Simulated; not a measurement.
The relaxed structure here is a generated cell of Ru: the first start was made by placing the elements on the sites of a structure type, and the end was not matched to a known phase here, so it may be hypothetical. Known forms of Ru include space group No. 194.

One stationary structure of Ru. Space group Pm-3n (No. 223). These are r2SCAN (plane waves to 500 eV, PAW, scalar-relativistic) values and carry that method's errors.

```cif
data_Ru8
_chemical_formula_sum 'Ru8'
_space_group_name_H-M_alt 'P 1'
_space_group_IT_number 1
_cell_length_a 4.81263
_cell_length_b 4.81263
_cell_length_c 4.81263
_cell_angle_alpha 90.000
_cell_angle_beta 90.000
_cell_angle_gamma 90.000
loop_
_space_group_symop_operation_xyz
  'x, y, z'
loop_
_atom_site_label
_atom_site_type_symbol
_atom_site_fract_x
_atom_site_fract_y
_atom_site_fract_z
_atom_site_occupancy
Ru1 Ru 0.25000 0.00000 0.50000 1
Ru2 Ru 0.75000 0.00000 0.50000 1
Ru3 Ru 0.00000 0.50000 0.25000 1
Ru4 Ru 0.00000 0.50000 0.75000 1
Ru5 Ru 0.50000 0.25000 0.00000 1
Ru6 Ru 0.50000 0.75000 0.00000 1
Ru7 Ru 0.00000 0.00000 0.00000 1
Ru8 Ru 0.50000 0.50000 0.50000 1
```

```json
{
  "volume_per_atom": "13.93 Å³",
  "band_gap": "zero (metallic)",
  "Density of states at the Fermi level": "about 1.3 states/eV/atom (0.05 eV Fermi–Dirac broadening, 10×10×10 k-mesh)",
  "shortest_distances": "Ru–Ru 2.41 Å",
  "k-mesh": "10×10×10"
}
```

The run was done without spin polarisation, so magnetism was not tested.

The run could not lose the symmetry of its start, so the end can be a saddle point.

All atoms sit on sites fixed by symmetry, so only the cell could relax.
